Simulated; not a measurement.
# BaBr2 single point

input.yaml

```yaml
crystal:
  lattice:
    - [8.207459, 0.0, 0.0]
    - [0.0, 4.879215, 0.0]
    - [0.0, 0.0, 9.838463]
  atoms:
    - { symbol: Br, position: [0.1393, 0.25, 0.4265] }
    - { symbol: Br, position: [0.3607, 0.75, 0.9265] }
    - { symbol: Br, position: [0.6393, 0.25, 0.0735] }
    - { symbol: Br, position: [0.8607, 0.75, 0.5735] }
    - { symbol: Ba, position: [0.2366, 0.25, 0.1215] }
    - { symbol: Ba, position: [0.2634, 0.75, 0.6215] }
    - { symbol: Ba, position: [0.7366, 0.25, 0.3785] }
    - { symbol: Ba, position: [0.7634, 0.75, 0.8785] }
    - { symbol: Br, position: [0.029, 0.25, 0.8387] }
    - { symbol: Br, position: [0.471, 0.75, 0.3387] }
    - { symbol: Br, position: [0.529, 0.25, 0.6613] }
    - { symbol: Br, position: [0.971, 0.75, 0.1613] }
  symmetry: { tolerance: 0.0003 }
kpoints:
  mp_grid: { grid: [3, 5, 3], shift: [0, 0, 0] }
  band_path:
    path:
      - [0.0, 0.0, 0.0]
      - [0.5, 0.0, 0.0]
      - [0.5, 0.5, 0.0]
      - [0.0, 0.5, 0.0]
      - [0.0, 0.0, 0.0]
      - [0.0, 0.0, 0.5]
      - [0.5, 0.0, 0.5]
      - [0.5, 0.5, 0.5]
      - [0.0, 0.5, 0.5]
      - [0.0, 0.0, 0.5]
      - [0.5, 0.0, 0.0]
    npoints: 6
magnetization:
  spin_polarized: false
scf:
  occupations: { method: cold, width: 0.0801 }
  lower_state_search: "off"
  max_iter: 200
hamiltonian:
  pseudopotentials: { kind: paw }
  xc: r2scan
basis:
  ecutwfc: 500
  fft_grid_basis: typed
output:
  forces: true
  stress: true
  eigenvalues: true
  bader: true
  populations: true
  elf: true
  write_potential: true
  volumetric_format: npy
  dos:
    e_range: [-12, 8]
    de: 0.05
    projected: { site_lists: { Ba: [Ba], Br: [Br] } }
checkpoint:
  read: saved_state
```

The run starts from an earlier solution of this cell. 

Excerpt of what it printed:

```
Free energy (F): -46231.0261 eV
Harris-Foulkes:  -46231.0261 eV  (|F-HF|=7.07e-8)
Internal energy: -46231.0261 eV  (E = F + TS)
E sigma→0 (E₀):  -46231.0261 eV
Fermi energy:    6.5288 eV
--- Per-component energies (eV) ---
  E_band       = -351.9875
  E_kinetic    = 1757.6032
  E_local      = -2701.6868  (includes V_loc(G=0)·N_el)
  E_nonlocal   = 783.1329
  E_hartree    = 740.0253
  E_xc         = -2645.6359
  E_vxc        = -1519.5592  (∫ρ·V_xc dr)
  E_paw        = -39167.3409  (= ΣΔE_a)
  E_vpaw       = -225.8461  (= ΣTr[D̂ρ^β])
  E_aug_tail   =  0.0000  (compensation charges beyond the density's cutoff)
  E_vtau       = 74.3233  (kinetic-family band-sum trace: ∫τ·v_τ [+ j·A + Jᵃ·Aᵃ] dr)
  E_ewald      = -4996.1400
  E_core_change = -0.9839  (= ΣΔE_core)
  E_smearing   =  0.0000  (= −TS)
--- Forces (eV/Å), atoms counted from 1 ---
  atom   1  Br    -0.0587     0.0000     0.2663
  atom   2  Br     0.0587     0.0000     0.2663
  atom   3  Br    -0.0587     0.0000    -0.2663
  atom   4  Br     0.0587     0.0000    -0.2663
  atom   5  Ba     0.3888     0.0000    -0.2154
  atom   6  Ba    -0.3888     0.0000    -0.2154
  atom   7  Ba     0.3888     0.0000     0.2154
  atom   8  Ba    -0.3888     0.0000     0.2154
  atom   9  Br     0.0301     0.0000    -0.2264
  atom  10  Br    -0.0301     0.0000    -0.2264
  atom  11  Br     0.0301     0.0000     0.2264
  atom  12  Br    -0.0301     0.0000     0.2264
--- Stress (GPa, compression-positive) ---
        1.7433       0.0000       0.0000
        0.0000       1.7522       0.0000
        0.0000       0.0000       2.5080
  P = ⅓ Tr σ = 2.0012 GPa (20.012 kbar)
--- Bader charges: 12 sites ---
  site symbol  charge [e]  shift [e]
     0     Br     -0.7739     0.0000
     1     Br     -0.7739     0.0000
     2     Br     -0.7739     0.0000
     3     Br     -0.7739     0.0000
     4     Ba      1.5624     0.0000
     5     Ba      1.5624     0.0000
     6     Ba      1.5624     0.0000
     7     Ba      1.5624     0.0000
     8     Br     -0.7885     0.0000
     9     Br     -0.7885     0.0000
    10     Br     -0.7885     0.0000
    11     Br     -0.7885     0.0000
```

Origin: a known structure type with other elements, at an estimated volume, so it need not be a known compound.

The run behind this (12 atoms in its input) took 84 s on one thread (processor not recorded). The program was a development build.
